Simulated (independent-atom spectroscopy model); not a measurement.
Model calculation of the refractive index n = 1 − δ + i β from Henke atomic scattering factors, independent atoms; the tables cover 30 eV to 30 keV.

The intended calculation: K₂Si₃SnO₉, density 3.055 g/cm³, photon energy 22162.9 eV.

Question: This was typed. What does the program do?

```yaml
formula: K2Si3SnO9
density: 3.055   # g/cm3
photon_energy: 45000   # eV
```

Answer: It refuses the input: photon energy outside the tables. The typed 45000 eV is above 30 keV. The sound input gives δ = 1.223e-06 and β = 8.642e-09.
